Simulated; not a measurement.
**An input for Ba2RuN3**

```yaml
crystal:
  lattice:
    - [2.9988849978, -5.9665261216, 0.0]
    - [2.9988849978, 5.9665261216, 0.0]
    - [0.0, 0.0, 13.1372024836]
  atoms:
    - { symbol: Ba, position: [0.9362905, 0.0637095, 0.362946] }
    - { symbol: Ba, position: [0.4362905, 0.5637095, 0.137054] }
    - { symbol: Ba, position: [0.0637095, 0.9362905, 0.637054] }
    - { symbol: Ba, position: [0.5637095, 0.4362905, 0.862946] }
    - { symbol: Ba, position: [0.1394785, 0.8605215, 0.080642] }
    - { symbol: Ba, position: [0.6394785, 0.3605215, 0.419358] }
    - { symbol: Ba, position: [0.8605215, 0.1394785, 0.919358] }
    - { symbol: Ba, position: [0.3605215, 0.6394785, 0.580642] }
    - { symbol: Ru, position: [0.761229, 0.238771, 0.164596], spin: 2.0 }
    - { symbol: Ru, position: [0.261229, 0.738771, 0.335404], spin: 2.0 }
    - { symbol: Ru, position: [0.238771, 0.761229, 0.835404], spin: 2.0 }
    - { symbol: Ru, position: [0.738771, 0.261229, 0.664596], spin: 2.0 }
    - { symbol: "N", position: [0.9889875, 0.5110125, 0.25] }
    - { symbol: "N", position: [0.0110125, 0.4889875, 0.75] }
    - { symbol: "N", position: [0.91668, 0.08332, 0.129282] }
    - { symbol: "N", position: [0.41668, 0.58332, 0.370718] }
    - { symbol: "N", position: [0.08332, 0.91668, 0.870718] }
    - { symbol: "N", position: [0.58332, 0.41668, 0.629282] }
    - { symbol: "N", position: [0.8382485, 0.1617515, 0.552002] }
    - { symbol: "N", position: [0.3382485, 0.6617515, 0.947998] }
    - { symbol: "N", position: [0.1617515, 0.8382485, 0.447998] }
    - { symbol: "N", position: [0.6617515, 0.3382485, 0.052002] }
    - { symbol: "N", position: [0.4889875, 0.0110125, 0.25] }
    - { symbol: "N", position: [0.5110125, 0.9889875, 0.75] }
magnetization:
  spin_polarized: true
kpoints:
  mp_grid: { grid: [6, 6, 3] }
scf:
  occupations: { method: fermi_dirac, width: 0.05 }
  max_iter: 100
hamiltonian:
  xc: pbe
  pseudopotentials: { kind: paw }
output:
  forces: true
  stress: true
  populations: true
  efg:
    quadrupole_moments_barn: { Ba: 0.236, Ru: 0.079, "N": 0.02044 }
    contact_densities: true
ENCUT: 60
```

```sh
dft run input.yaml --threads 2 --pin off --max-ram 5120MiB --backend cpu --events-out ev --progress --plain --runs-dir out
```

(1) Does this calculation finish, and if not, why?

## Answers

(1) The program refused the input. The input holds a keyword of another program. The program says:

```
Error: YAML parse error: error: line 48 column 1: unknown field `ENCUT`, expected one of crystal, accuracy, basis, kpoints, hamiltonian, magnetization, projection, total_charge, correlation, batch, efield, external_charges, scf, relax, neb, saddle, md, ramp, phonons, dielectric, real_time, elastic, magnetic_configurations, gw, evaluate, workflow, output, checkpoint, execution
  --> <input>:48:1
   |
46 |     quadrupole_moments_barn: { Ba: 0.236, Ru: 0.079, "N": 0.02044…
47 |     contact_densities: true
48 | ENCUT: 60
   | ^ unknown field `ENCUT`, expected one of crystal, accuracy, basis, kpoints, hamiltonian, magnetization, projection, total_charge, correlation, batch, efield, external_charges, scf, relax, neb, saddle, md, ramp, phonons, dielectric, real_time, elastic, magnetic_configurations, gw, evaluate, workflow, output, checkpoint, execution
```

Against a sound input the change was `ENCUT`: not typed → 60; `scf.max_iter`: not typed → 100.

With the sound settings the run converges and gives V_zz (10²¹ V/m²) Ba1 7.07 (η 0.41), Ba5 -3.53 (η 0.49), Ru -6.03 (η 0.74), N13 1.41 (η 0.22), N15 -2.26 (η 0.59), N19 1.83 (η 0.78); a site carries the number of its first atom in the input. The largest force is 0.3 eV/Å, so the atoms aren't at the calculated equilibrium and relaxing them would move these values. With no gap above 0.1 eV, as in a metal, the gradients can converge slowly in k. Without spin–orbit coupling (the program notes it for Ba and Ru) the gradients can shift by some per cent, and by up to a factor of two, as the program warns. With these PAW files V_zz is typically within 2 to 3 % of all-electron values, but misses above 10 % occur on Ru. Semilocal functionals make gaps too small and can close them, so the real compound need not be a metal. The start moments die out, and the run ends without spin.
